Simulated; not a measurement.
**Property card for Gd**

Gd:
```cif
data_Gd
_chemical_formula_sum 'Gd1'
_space_group_name_H-M_alt 'P 1'
_space_group_IT_number 1
_cell_length_a 3.50829
_cell_length_b 3.50829
_cell_length_c 3.50829
_cell_angle_alpha 109.471
_cell_angle_beta 109.471
_cell_angle_gamma 109.471
loop_
_space_group_symop_operation_xyz
  'x, y, z'
loop_
_atom_site_label
_atom_site_type_symbol
_atom_site_fract_x
_atom_site_fract_y
_atom_site_fract_z
_atom_site_occupancy
Gd1 Gd 0.00000 0.00000 0.00000 1
```
Starting moments (μB, in the order of the atoms Gd): 8.0.

Space group Im-3m (No. 229), bcc (W type); conventional cell a = 4.0510 Å, b = 4.0510 Å, c = 4.0510 Å, α = 90.00°, β = 90.00°, γ = 90.00°.

Method: DFT-r²SCAN+D4 with PAW potentials. The cell and atoms are relaxed at this level. Other levels are named where they apply.

**Cell and energy**

| Quantity | Value |
|---|---|
| Volume per atom | 33.24 Å³ |
| Density | 7.86 g/cm³ |

**Electronic structure**

| Quantity | Result |
|---|---|
| Electronic character | metallic (no gap) |
| Density of states at the Fermi level | 1.5 states/eV per atom (mean over ±0.08 eV) |

**Magnetism**

| Quantity | Result |
|---|---|
| Magnetic order | ferromagnetic |
| Net moment | 8.00 μB per atom |

**Mechanics**

| Property | Result |
|---|---|
| Bulk modulus (Birch–Murnaghan fit) | 326 kbar |
| Pressure derivative B′ | 3.3 |

The workflow started from an entry of the Crystallography Open Database (COD), which files this formula under 2 space groups. It is not the phase usual at ambient conditions (space group No. 194). Symmetry was held in the r²SCAN+D4 relaxation; its stability against distortions is not shown here. Magnetic state: ferromagnetic, chosen from 3 collinear starts compared on coarse meshes (ties went to the first, and starts can fall back to one state), not a proven ground state. The 4f shell is in the valence, and the state reached may lie above the lowest one. Other orbital occupations within this spin state were not tried. No Hubbard U is applied. The pairwise dispersion correction was not fitted to metals. Spin–orbit coupling is left out wherever it is not named.

Potentials: the later of the program's two PAW sets.
